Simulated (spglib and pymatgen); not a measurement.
Al$_{2}$ZnSe$_{4}$: one structure

An unreduced description of a crystal follows.

```xyz
7
Lattice="-2.7829 2.7829 -5.4567 2.7829 2.7829 -5.4567 5.5659 -5.5659 0.0000" Properties=species:S:1:pos:R:3 pbc="T T T"
Al     4.8335    -4.1507    -2.2129
Al     4.8335    -1.3677    -4.9412
Se     0.7251     0.0189    -0.9177
Se     6.2298    -2.6932    -3.5081
Se     3.4372    -0.0423    -3.5081
Se     3.3760    -2.7544    -0.9177
Zn     2.0506     1.4152    -4.9412
```

Problem. What is the symmetry of this crystal? Give space group, standard cell and sites.

Solution. Tetragonal, point group -4, Pearson symbol tI14; the primitive cell holds 7 atoms. Sites, in one of the equivalent choices of origin:

Space group I-4 (No. 82); a = 5.5659 Å, b = 5.5659 Å, c = 10.9134 Å, α = 90.00°, β = 90.00°, γ = 90.00°

```tsv
atom	site	symmetry	x	y	z
Al	2d	-4..	0.5000	0.0000	0.2500
Al	2b	-4..	0.0000	0.0000	0.5000
Zn	2a	-4..	0.0000	0.0000	0.0000
Se	8g	1	0.2381	0.2509	0.3687
```

Structure: Materials Project mp-7907, relaxed with DFT. Analysis: spglib and pymatgen, 0.01 Å.
